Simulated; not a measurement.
## Computed frozen-phonon scan: TaN (rock salt)

Relaxed TaN (rock salt):

```xyz
4
Lattice="0.0000 4.4161 4.4161 2.2081 2.2081 4.4161 2.2081 2.2081 0.0000" Properties=species:S:1:pos:R:3 pbc="T T T"
N      0.0000     0.0000     0.0000
N      2.2081     4.4161     2.2081
Ta     2.2081     2.2081     2.2081
Ta     2.2081     4.4161     4.4161
```

The atoms are displaced by Q × the pattern below (from a DFPT mode at X = (0.5, 0.5, 0.0), largest move 1; Q in Å), at fixed cell. It is one choice among 2 degenerate patterns. (q is in reciprocal vectors of the primitive cell; the cell shown is doubled to hold the pattern.)

```
atom      x       y      z
----  -----  ------  -----
N1    0.000   1.000  0.000
N2    0.000  -1.000  0.000
Ta3   0.000  -0.882  0.000
Ta4   0.000   0.882  0.000
```

Computed with PBE (plane waves to 420 eV, PAW, scalar-relativistic). k mesh 18×18×18 (Γ-centred), Fermi-Dirac smearing 0.05 eV. Energies are smeared free energies. Compression counts positive. With partly filled bands, energies and forces of such displacements shift with the k mesh and the smearing. Spin-orbit coupling is left out, though Ta is heavy. TaN is run without spin polarisation. TaN was relaxed with its symmetry unable to fall. The PAW data are the program's earlier set. This is a high-temperature form of TaN. The zero of ΔE is the undisplaced structure.

```csv
Q (Å),ΔE (eV/cell),P (GPa),−dE/dQ from forces (eV/Å)
-0.275,0.227,1.8,4.619
-0.229,0.059,0.9,2.745
-0.183,-0.029,0.3,1.147
-0.138,-0.053,0.1,0.002
-0.092,-0.036,0.0,-0.641
-0.046,-0.009,0.0,-0.416
0.000,0.000,0.0,0.000
0.046,-0.009,0.0,0.416
0.092,-0.036,0.0,0.641
0.138,-0.053,0.1,-0.002
0.183,-0.029,0.3,-1.147
0.229,0.059,0.9,-2.745
0.275,0.227,1.8,-4.619
```

Derived quantities:

- Energy at Q = 0.275 Å = 227 meV/cell
- Space group of the distorted cell = Cmcm (No. 63), lowered from Fm-3m
- Symmetry of the curve = even: the same for both signs
- Shape of the curve = a double well: the undisplaced structure is a maximum between two minima
- Position of the deepest minimum (fit) = 0.139 Å from zero
- Depth of the well (fit) = 55 meV/cell, cell held fixed

(A displaced cell: forces are minus the slopes of the energy, force constants its curvatures, and phonons follow from these.)
